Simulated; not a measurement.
Si (diamond, Fd-3m) under volume change, HSE06 (plane waves, PAW), scaled uniformly.

```csv
V (Å³/atom),E − E(relaxed) (meV/atom),P (GPa),gap on the k-mesh (eV)
18.311,58.8,11.26,0.95
18.915,24.7,6.92,1.02
19.519,5.9,3.20,1.08
20.122,0.0,0.00,1.14
20.726,(withheld),(withheld),(withheld)
21.330,(withheld),(withheld),(withheld)
21.933,43.1,-7.07,1.28
```

Fill in the missing entries.


- 21.330, E − E(relaxed) (meV/atom): 20.1
- 21.330, P (GPa): -5.07
- 21.330, gap on the k-mesh (eV): 1.24
- 20.726, E − E(relaxed) (meV/atom): 5.3
- 20.726, P (GPa): -2.73
- 20.726, gap on the k-mesh (eV): 1.19

What does a third-order Birch–Murnaghan fit give for V₀, B₀ and B′?

V₀ = 20.12 Å³/atom, B₀ = 98.2 GPa, B′ = 4.1.

How does the gap respond to pressure near equilibrium?

dE_g/d ln V ≈ 1.8 eV, so dE_g/dP = −(dE_g/d ln V)/B₀ ≈ -18 meV/GPa (for the gap sampled on this mesh).

The cell was relaxed with HSE06 under the symmetry of its start.

Potentials: the later of the program's two PAW sets.
